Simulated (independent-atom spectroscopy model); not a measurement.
Calculated: specular X-ray reflectivity by Parratt recursion with Névot-Croce roughness and Henke factors; no beam divergence or background; θ is the grazing angle of incidence, not 2θ. Photon energy 8047.8 eV (λ = 1.5406 Å).

Q: A film of Ti lies on Si (density 2.33 g/cm³, roughness 0.52 nm). What thickness, density and surface roughness give this curve?

| θ (°) | log₁₀ R |
| --- | --- |
| 0.08 | -0.02 |
| 0.11 | -0.03 |
| 0.14 | -0.04 |
| 0.17 | -0.05 |
| 0.2 | -0.07 |
| 0.23 | -0.10 |
| 0.26 | -0.16 |
| 0.29 | -0.37 |
| 0.32 | -1.03 |
| 0.35 | -0.98 |
| 0.38 | -1.44 |
| 0.41 | -1.77 |
| 0.44 | -1.57 |
| 0.47 | -1.80 |
| 0.5 | -2.35 |
| 0.53 | -2.19 |
| 0.56 | -2.07 |
| 0.59 | -2.34 |
| 0.62 | -2.85 |
| 0.65 | -2.63 |
| 0.68 | -2.48 |
| 0.71 | -2.69 |
| 0.74 | -3.19 |
| 0.77 | -3.08 |
| 0.8 | -2.84 |
| 0.83 | -2.95 |
| 0.86 | -3.39 |
| 0.89 | -3.55 |
| 0.92 | -3.21 |
| 0.95 | -3.19 |
| 0.98 | -3.51 |
| 1.01 | -3.93 |
| 1.04 | -3.62 |
| 1.07 | -3.45 |
| 1.1 | -3.63 |
| 1.13 | -4.10 |
| 1.16 | -4.07 |
| 1.19 | -3.76 |
| 1.22 | -3.78 |
| 1.25 | -4.13 |
| 1.28 | -4.49 |
| 1.31 | -4.14 |
| 1.34 | -3.99 |
| 1.37 | -4.18 |
| 1.4 | -4.66 |
| 1.43 | -4.58 |
| 1.46 | -4.28 |
| 1.49 | -4.30 |
| 1.52 | -4.65 |
| 1.55 | -5.00 |

A: The curve was made with thickness 32 nm, density 4.18 g/cm³ and roughness 0.5 nm. In a fit the fringe spacing fixes the thickness, the fringe contrast, and the critical angle where the film's is the higher one, the density, and the decay at high angle the roughness. Three successive clear minima on this grid, from 1.13° to 1.4°, give λ/(2Δsin θ) ≈ 33 nm without a refraction correction.
